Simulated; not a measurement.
**GaGeO₃, settings compared**

input.yaml:

```yaml
crystal:
  lattice:
    - [2.482613, 4.300006, 0.0]
    - [-2.482613, 4.300006, 0.0]
    - [0.0, -2.86667, 5.138751]
  atoms:
    - { symbol: Ga, position: [0.0, 0.0, 0.0] }
    - { symbol: Ga, position: [0.5, 0.5, 0.5] }
    - { symbol: Ge, position: [0.25, 0.25, 0.75] }
    - { symbol: Ge, position: [0.75, 0.75, 0.25] }
    - { symbol: O, position: [0.55201, 0.25, 0.75] }
    - { symbol: O, position: [0.94799, 0.55201, 0.75] }
    - { symbol: O, position: [0.25, 0.94799, 0.75] }
    - { symbol: O, position: [0.44799, 0.75, 0.25] }
    - { symbol: O, position: [0.05201, 0.44799, 0.25] }
    - { symbol: O, position: [0.75, 0.05201, 0.25] }
  symmetry: { tolerance: 0.0003 }
kpoints:
  mp_grid: { grid: [4, 4, 4], shift: [0, 0, 0] }
magnetization:
  spin_polarized: false
scf:
  occupations: { method: gaussian, width: 0.0885 }
hamiltonian:
  pseudopotentials: { kind: paw }
  xc: pbesol
basis:
  ecutwfc: 420
output:
  forces: true
  stress: true
  eigenvalues: true
```

Launch command:

```bash
dft run input.yaml --threads 1 --pin off --max-ram 2560MiB --backend cpu --events-out ev --progress --plain --runs-dir out
```

Origin of the cell: a known structure type with other elements, at an estimated volume, so it need not be a known compound.

Output of this run (shortened):

```
Warning: crystal.lattice misses the space group found at crystal.symmetry.tolerance 3.0e-4 in a digit that the deck types, which is why this is a warning: making the lattice exact moves one o […]
Pseudopotentials: kind: paw
Pseudopotential: Ga, paw, valence charge 13, recommended cutoff 420 eV (normal), Ga.paw
Pseudopotential: Ge, paw, valence charge 14, recommended cutoff 420 eV (normal), Ge.paw
Pseudopotential: O, paw, valence charge 6, recommended cutoff 420 eV (normal), O.paw
Functional definition: PBEsol
  exchange = pbesol_x
  correlation = pbesol_c
Crystal: 10 atoms, lattice volume = 109.715 Å³
Basis set: ecut = 420 eV, 2147 PW (Γ), exchange–correlation on 72×72×80 points (8 copies of the dense FFT grid, shifted against one another)
Bands: 55, of which v1, the nominal top of the filled ones, is band 45 counted from 1 (44 counted from 0)
Symmetry: 12 space group operations
Space group: R-3c (ITA 167), of the structure as read, at distance tolerance 1.4e-3 Å
k-points: 13 of 64
[… 9 lines left out …]
Initial density: superposition of atomic densities (neutral atoms: chi_scale 0, normalization atom), corrected by the library's trained network
Functional: x = pbesol(κ = 0.804, μ = 0.123457), c = pbesol(β = 0.046)
SCF iter   1: F=—  HF=-19347.350498 eV  Δρ=1.20e-2  dr2=1.05e-1
SCF iter   2: F=—  HF=-19347.326729 eV  Δρ=4.17e-3  dr2=1.28e-2  defer=20
SCF iter   3: F=—  HF=-19347.324216 eV  Δρ=9.73e-4  dr2=4.69e-4  defer=9
SCF iter   4: F=—  HF=-19347.324300 eV  Δρ=2.61e-4  dr2=6.34e-5  defer=9
SCF iter   5: F=—  HF=-19347.324264 eV  Δρ=8.72e-5  dr2=5.26e-6  defer=9
SCF iter   6: F=—  HF=-19347.324277 eV  Δρ=2.70e-5  dr2=7.28e-7  defer=9
SCF iter   7: F=-19347.324277 eV  HF=-19347.324277 eV  Δρ=9.31e-6  dr2=7.03e-8
SCF 1 converged in 7 iterations: F = -19347.324277 eV  dr2 = 7.03e-8
SCF converged after 7 iterations
Free energy (F): -19347.324277 eV
Harris-Foulkes:  -19347.324277 eV  (|F-HF|=1.23e-8)
Internal energy: -19347.310809 eV  (E = F + TS)
E sigma→0 (E₀):  -19347.317543 eV
Entropy (-TS):   -0.013467 eV (-1.347 meV/atom)
Fermi energy:    11.924246 eV
--- Per-component energies (eV) ---
  E_band       = -336.635002
  E_kinetic    = 1539.955429
  E_local      = -10477.491906  (includes V_loc(G=0)·N_el)
  E_nonlocal   = 2017.061408
  E_hartree    = 4544.882730
  E_xc         = -730.938010
  E_vxc        = -815.402200  (∫ρ·V_xc dr)
  E_paw        = -8790.517891  (= ΣΔE_a)
  E_vpaw       = -1690.547086  (= ΣTr[D̂ρ^β])
  E_aug_tail   = 0.015147  (compensation charges beyond the density's cutoff)
  E_ewald      = -7454.051272
  E_core_change = 3.773556  (= ΣΔE_core)
  E_smearing   = -0.013467  (= −TS)
  Σ components = -19347.324277   (vs F -19347.324277, Δ=0.00e0)
--- Forces (eV/Å), atoms counted from 1 ---
  atom   1  Ga     0.000000    -0.000000     0.000000
  atom   2  Ga     0.000000     0.000000     0.000000
[… 3 lines left out …]
  atom   6  O    -13.093331     0.000000     0.000000
  atom   7  O      6.546665   -11.339157     0.000001
  atom   8  O     -6.546665   -11.339157     0.000001
  atom   9  O     13.093331    -0.000000    -0.000000
  atom  10  O     -6.546665    11.339157    -0.000001
  max |Σ_I F_I| component: 1.78e-15 eV/Å
--- Stress (GPa, compression-positive) ---
       94.472432       0.000000       0.000000
        0.000000      94.472432      -0.000006
        0.000000      -0.000006       5.109267
  P = ⅓ Tr σ = 64.6847 GPa (646.847 kbar)
```

The same input was run again with these changes:

1. `total_charge` default → 1; `hamiltonian.xc` pbesol → pbe
2. `kpoints.mp_grid.shift` [0, 0, 0] → [0.5, 0.5, 0.5]; `scf.occupations.width` 0.0885 → default; `scf.occupations.method` gaussian → tetrahedron; `total_charge` default → 1
3. `hamiltonian.dispersion` default → d4; `scf.occupations.width` 0.0885 → default; `scf.occupations.method` gaussian → tetrahedron_uncorrected
4. `accuracy` default → "yes please"; `scf.max_iter` default → 100

| run | end | SCF iterations | P (GPa) | max force component (eV/Å) | moment (μB) | ΔE(σ→0) (meV/atom) |
| --- | --- | --- | --- | --- | --- | --- |
| base | converged | 7 | 64.68 | 13.093 | – | 0 |
| 1 | converged | 10 | – | 14.147 | – | – |
| 2 | converged | 10 | – | 13.793 | – | – |
| 3 | converged | 8 | 62.62 | 13.066 | – | – |
| 4 | input refused | 0 | – | – | – | – |

Energies are compared only where functional, datasets, charge and starting cell are the same.

Caveats of the base run: no spin, though holes on the anions or broken bonds may carry moments; the given cell is far from equilibrium, with atoms too close or a volume far off; the k mesh is coarse if the cell is a metal.

Run 1: charged cell with a uniform background, whose pressure depends on convention; no moments, though an odd count or open d shells may carry them.
Run 2: charged cell with a uniform background, whose pressure depends on convention; forces and stress under tetrahedra may miss the slope of the energy; no moments, though an odd count or open d shells may carry them; the k mesh keeps only part of the crystal's symmetry.

The base run took 3.3 s on 1 thread of Intel(R) Xeon(R) Platinum 8559C (Emerald Rapids) (shared host), peak memory 0.46 GiB, from the program's own first density.
